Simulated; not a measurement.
Si in space group C2/m (No. 12; Si on 4i, Si on 4i, Si on 4i, Si on 4i) at seven volumes, PBEsol in a plane-wave PAW code, shape and atoms relaxed at each. One row is withheld.

| V (Å³/atom) | P (GPa) |
|---|---|
| 18.937 | ? |
| 19.561 | 5.93 |
| 20.185 | 2.75 |
| 20.810 | 0.00 |
| 21.434 | -2.36 |
| 22.058 | -4.38 |
| 22.682 | -6.10 |

Q: Fit the shown pressures and predict the withheld one.

A: P = (3/2)B₀(x^(7/2) − x^(5/2))[1 + (3/4)(B′ − 4)(x − 1)] with x = (V₀/V)^(2/3). Least squares on the six rows gives V₀ = 20.809 Å³/atom, B₀ = 84.5 GPa, B′ = 4.10. At V = 18.937, x = 1.0649 and P = 9.67 GPa. The run itself gave 9.60 GPa.

The workflow started from a Materials Project entry (that database holds measured and hypothetical structures alike); the Crystallography Open Database copy checked does not list it. It is not the phase usual at ambient conditions (space group No. 227). The cell was relaxed with PBEsol under the symmetry of its start; whether a distortion lowers the energy is not shown.

Potentials: the earlier of the program's two PAW sets. The files were generated under PBE; for other functionals the program regenerates the frozen cores, and for LDA and PBEsol the local potential too.
